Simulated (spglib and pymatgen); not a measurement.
The cell below is in an arbitrary setting: basis, origin, orientation and order of atoms are not standard.

```cif
data_Ga2HgTe4
_chemical_formula_sum 'Ga2 Hg1 Te4'
_space_group_name_H-M_alt 'P 1'
_space_group_IT_number 1
_cell_length_a 7.39927
_cell_length_b 13.43564
_cell_length_c 13.43564
_cell_angle_alpha 38.109
_cell_angle_beta 58.612
_cell_angle_gamma 24.783
loop_
_space_group_symop_operation_xyz
  'x, y, z'
loop_
_atom_site_label
_atom_site_type_symbol
_atom_site_fract_x
_atom_site_fract_y
_atom_site_fract_z
_atom_site_occupancy
Ga1 Ga 0.45797 0.93924 0.90403 1
Ga2 Ga 0.95797 0.68924 0.65403 1
Hg1 Hg 0.95797 0.18924 0.15403 1
Te1 Te 0.27455 0.28520 0.03759 1
Te2 Te 0.74031 0.52334 0.29095 1
Te3 Te 0.62439 0.13076 0.74149 1
Te4 Te 0.19263 0.81766 0.54609 1
```

Determine the space group and list the independent atoms.

Tetragonal, point group -4, Pearson symbol tI14; the primitive cell holds 7 atoms. Sites, in one of the equivalent choices of origin:

Space group I-4 (No. 82); a = b = 6.203 Å, c = 11.918 Å, α = β = γ = 90.00°

```csv
atom,site,symmetry,x,y,z
Ga,2b,-4..,0.0000,0.0000,0.5000
Ga,2d,-4..,0.5000,0.0000,0.2500
Hg,2a,-4..,0.0000,0.0000,0.0000
Te,8g,1,0.2542,0.2747,0.1378
```

Structure: Materials Project mp-16337, relaxed with DFT. Analysis: spglib and pymatgen, 0.01 Å.
